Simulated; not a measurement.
# Sn (beta-Sn type, space group I4_1/amd), scan of one atom of the cell

Sn (beta-Sn type, space group I4_1/amd)

```
CELL_PARAMETERS angstrom
     -2.91656     2.91656     1.57902
      2.91656    -2.91656     1.57902
      2.91656     2.91656    -1.57902
ATOMIC_POSITIONS crystal
  Sn 0.75000 0.25000 0.50000
  Sn 0.00000 0.00000 0.00000
```

Scan: atom 1 (Sn, nearest neighbour Sn at 3.022 Å; its periodic images, the nearest 3.158 Å away along z, move with it) is displaced along Cartesian x, direction (1.000, 0.000, 0.000) in Cartesian axes, by s. The other atoms stay.

All values below come from PBEsol (plane waves to 420 eV, PAW, scalar-relativistic). k mesh 13×13×13 (Γ-centred), Fermi-Dirac smearing 0.05 eV. Energies are smeared free energies. Compression counts positive. With partly filled bands, energies and forces of such displacements shift with the k mesh and the smearing. F∥ is the force on the atom along that direction. F⊥ is the part of the force across the line. Sn was relaxed with its symmetry unable to fall. The PAW data are the program's earlier set. ΔE is measured from the undisplaced structure.

```json
[
 {"s (Å)": "-0.300", "ΔE (meV/cell)": "192", "|F⊥| (eV/Å)": "0.292", "P (GPa)": "2.1", "F∥ (eV/Å)": "1.409"},
 {"s (Å)": "-0.240", "ΔE (meV/cell)": "118", "|F⊥| (eV/Å)": "0.182", "P (GPa)": "1.3", "F∥ (eV/Å)": "1.047"},
 {"s (Å)": "-0.180", "ΔE (meV/cell)": "65", "|F⊥| (eV/Å)": "0.100", "P (GPa)": "0.7", "F∥ (eV/Å)": "0.744"},
 {"s (Å)": "-0.120", "ΔE (meV/cell)": "28", "|F⊥| (eV/Å)": "0.043", "P (GPa)": "0.3", "F∥ (eV/Å)": "0.480"},
 {"s (Å)": "-0.060", "ΔE (meV/cell)": "7", "|F⊥| (eV/Å)": "0.011", "P (GPa)": "0.1", "F∥ (eV/Å)": "0.234"},
 {"s (Å)": "0.000", "ΔE (meV/cell)": "0", "|F⊥| (eV/Å)": "0.000", "P (GPa)": "0.0", "F∥ (eV/Å)": "0.000"},
 {"s (Å)": "0.060", "ΔE (meV/cell)": "7", "|F⊥| (eV/Å)": "0.011", "P (GPa)": "0.1", "F∥ (eV/Å)": "-0.234"},
 {"s (Å)": "0.120", "ΔE (meV/cell)": "28", "|F⊥| (eV/Å)": "0.043", "P (GPa)": "0.3", "F∥ (eV/Å)": "-0.480"},
 {"s (Å)": "0.180", "ΔE (meV/cell)": "65", "|F⊥| (eV/Å)": "0.100", "P (GPa)": "0.7", "F∥ (eV/Å)": "-0.744"},
 {"s (Å)": "0.240", "ΔE (meV/cell)": "118", "|F⊥| (eV/Å)": "0.182", "P (GPa)": "1.3", "F∥ (eV/Å)": "-1.047"},
 {"s (Å)": "0.300", "ΔE (meV/cell)": "192", "|F⊥| (eV/Å)": "0.292", "P (GPa)": "2.1", "F∥ (eV/Å)": "-1.409"}
]
```

Read from the data:

| Item | Result |
|---|---|
| Energy at s = 0.300 Å | 192 meV/cell |
| Force along the line at s = -0.300 Å | 1.41 eV/Å |
| Symmetry of the curve | even: the same for both signs |
| Shape of the curve | a single well with its minimum at or next to zero displacement |
| Force constant k = d²E/ds² at s = 0 (finite differences) | 3.86 eV/Å² |
| Harmonic estimate at the end of the scan | ½ks² = 174 meV/cell against the computed 192 meV/cell, so the well is stiffer than harmonic there |

The 11 points together took about 4 core-minutes (a rough figure).

(For displaced atoms, the force is minus the slope of the energy, and its curvature is a force constant, which sets phonon frequencies.)
